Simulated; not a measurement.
Relaxed TiB2 (AlB2 type, space group P6/mmm):

```
CELL_PARAMETERS angstrom
      6.06368     0.00000     0.00000
     -1.51592     2.62565     0.00000
      0.00000     0.00000     3.22428
ATOMIC_POSITIONS crystal
  Ti 0.00000 0.00000 0.00000
  Ti 0.50000 0.00000 0.00000
  B  0.16667 0.66667 0.50000
  B  0.66667 0.66667 0.50000
  B  0.33333 0.33333 0.50000
  B  0.83333 0.33333 0.50000
```

The atoms are displaced by Q × the pattern below (from a DFPT mode at M = (0.5, 0.0, 0.0), largest move 1; Q in Å), at fixed cell. (q is in reciprocal vectors of the primitive cell; the cell shown is doubled to hold the pattern.)

```json
[
 {"atom": "B3", "x": "-0.500", "y": "0.866", "z": "0.000"},
 {"atom": "B4", "x": "0.500", "y": "-0.866", "z": "0.000"},
 {"atom": "B5", "x": "-0.500", "y": "0.866", "z": "0.000"},
 {"atom": "B6", "x": "0.500", "y": "-0.866", "z": "0.000"}
]
```

Atoms not listed stay in place.

Calculation: PBE (plane waves to 420 eV, PAW, scalar-relativistic). k mesh 9×18×14 (Γ-centred), Fermi-Dirac smearing 0.05 eV. Energies are smeared free energies. Compression counts positive. With partly filled bands, energies and forces of such displacements shift with the k mesh and the smearing. The PAW data are the program's earlier set. TiB2 is run without spin polarisation. TiB2 was relaxed with its symmetry unable to fall. The zero of ΔE is the undisplaced structure.

```
Q (Å)   P (GPa)  −dE/dQ from forces (eV/Å)  ΔE (meV/cell)
------  -------  -------------------------  -------------
-0.100      0.7                      4.235     (withheld)
-0.083      0.5                      3.529     (withheld)
-0.067      0.3                      2.824     (withheld)
-0.050      0.2                      2.118             53
-0.033      0.1                      1.412     (withheld)
-0.017      0.0                      0.706              6
0.000       0.0                      0.000              0
0.017       0.0                     -0.706              6
0.033       0.1                     -1.412     (withheld)
0.050       0.2                     -2.118             53
0.067       0.3                     -2.824     (withheld)
0.083       0.5                     -3.529     (withheld)
0.100       0.7                     -4.235     (withheld)
```

Question: What belongs in the gaps?

Answer: 
- -0.100, ΔE (meV/cell): 212
- -0.083, ΔE (meV/cell): 147
- -0.067, ΔE (meV/cell): 94
- -0.033, ΔE (meV/cell): 24
- 0.033, ΔE (meV/cell): 24
- 0.067, ΔE (meV/cell): 94
- 0.083, ΔE (meV/cell): 147
- 0.100, ΔE (meV/cell): 212

(For displaced atoms, the force is minus the slope of the energy, and its curvature is a force constant, which sets phonon frequencies.)
